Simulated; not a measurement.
Clean, relaxed (001) surface of ZrS$_{2}$, space group P-3m1 (No. 164) (top face towards +c; atoms held fixed, by place in the list: 1, 2, 3):

```xyz
6
Lattice="3.6350 0.0000 0.0000 -1.8175 3.1480 0.0000 0.0000 0.0000 25.6442" Properties=species:S:1:pos:R:3 pbc="T T T"
S     1.8175    1.0493    8.5000
Zr    0.0000    0.0000    9.9607
S     0.0000    2.0987   11.4214
S     1.8175    1.0493   14.2588
Zr    0.0000    0.0000   15.7209
S     0.0000    2.0987   17.1878
```

The calculation used DFT PBE+D3(BJ), scalar-relativistic, plane waves, PAW. Plane waves to 420 eV, a k mesh through Γ of 9×9×1 on the computed 6-atom cell and Gaussian smearing (0.05 eV); no spin polarisation. A dipole correction removes the field between periodic images along c.

With the adsorbate the run is spin-polarised, so any moments that the slab's own atoms take up count into E_ads.

E_ads counts from the clean slab and the free adsorbate (spin-polarised where it has unpaired electrons); negative means bound. Heights count from the highest slab atom after relaxation. Δp counts per cell along +c. With the adsorbate the cell is lengthened along c to keep the vacuum.

An adsorbate (one adsorbate per 11.4 Å²) relaxed from the top (S) at (0.33, 0.67) site binds with -2.93 eV, its anchoring atom 2.37 Å over the highest slab atom; the slab's dipole changes by +0.104 e·Å.

Task: Which adsorbate is it? It is a single non-metal or semimetal atom.

Result: Ge (atom). The answer isn't unique; the calculation gave this one.

Each end is the local minimum or symmetric point that its start leads to.

Wall-clock times, where recorded: PBE+D3(BJ) cell relaxation (3 atoms), 31 s on one thread; PBE+D3(BJ) relaxation (4 runs, 6 to 7 atoms), 48 s to 10 min each on one thread; PBE+D3(BJ) single point, 4.5 min on 4 threads. They ran on various AMD EPYC and Intel Xeon processors (where recorded). The times give a sense of scale, and aren't a controlled comparison. Some hosts were shared, and the program was a development build.
